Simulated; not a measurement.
The cell below belongs to a search over invented structures; it isn't taken from experiment.

Input and command of a plane-wave DFT calculation:

```yaml
crystal:
  lattice:
    - [-1.8266741411, 3.3312394342, 3.2785504015]
    - [1.8266741411, -3.3312394342, 3.2785504015]
    - [1.8266741411, 3.3312394342, -3.2785504015]
  atoms:
    - { symbol: Ca, position: [0.5, 0.0, 0.5] }
    - { symbol: Ir, position: [0.0, 0.0, 0.0], spin: 0.53 }
    - { symbol: O, position: [0.7139525558, 0.7139525558, 0.0], spin: 0.28 }
    - { symbol: O, position: [0.2860474442, 0.2860474442, 0.0], spin: 0.28 }
    - { symbol: O, position: [0.0, 0.5, 0.5] }
basis:
  ecutwfc: 420
kpoints:
  mp_grid: { grid: [10, 10, 10] }
hamiltonian:
  xc: pbe
scf:
  occupations: { method: gaussian, width: 0.1 }
output:
  forces: true
  stress: true
  eigenvalues: true
  populations: true
magnetization:
  spin_polarized: true
relax:
  adjacent_minimum: "off"
  f_tol: 0.01
  max_steps: 30
  cell: { stress_tol: 0.1, fix: [volume] }
```

```bash
dft run input.yaml --threads 1 --pin off --max-ram 2560MiB --backend cpu --events-out ev --progress --plain --runs-dir out
```

Processor: Arm Neoverse V1, 1 thread, on a host shared with other jobs.

Task: How long does it run, and how much memory does it take?

Result: About 4.4 min, peak memory 0.8 GiB. It solves 29 bands at 171 k points (after reduction by symmetry) with about 1583 plane waves, in 46 SCF iterations over 5 ionic steps.
